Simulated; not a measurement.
## Two-dimensional Ag2Pt, first-principles data

Ag₂Pt:
```
CELL_PARAMETERS angstrom
      4.69838     0.00000     0.00000
     -2.34919     4.06892     0.00000
      0.00000     0.00000    26.00000
ATOMIC_POSITIONS crystal
  Ag 0.33333 0.66667 0.50000
  Ag 0.66667 0.33333 0.50000
  Pt 0.00000 0.00000 0.50000
```
The layer is periodic in x and y and isolated along z.

Method: plane-wave PAW PBE. Lattice and atoms are relaxed at this level; other levels are named.

**Structure**

```
Item                                         Value
-------------------------------------  -----------
In-plane lattice                       a = 4.698 Å
Distance between the outermost nuclei       0.00 Å
```

**Electronic structure**

```
Quantity                         Value
----------------------------  --------
Electronic character          metallic
Work function                  5.83 eV
Gap with spin–orbit coupling      none
```

Space group P6/mmm. The layer was typed in or built on a layer type; whether it exists free-standing was not checked. It is flat by the symmetry kept. The PBE relaxation kept the symmetry of its start; its stability against distortions is not shown here. The run is not spin-polarised. Scalar-relativistic: spin–orbit coupling is off unless named, which matters more the heavier the elements.

Potentials: the later of the program's two PAW sets.
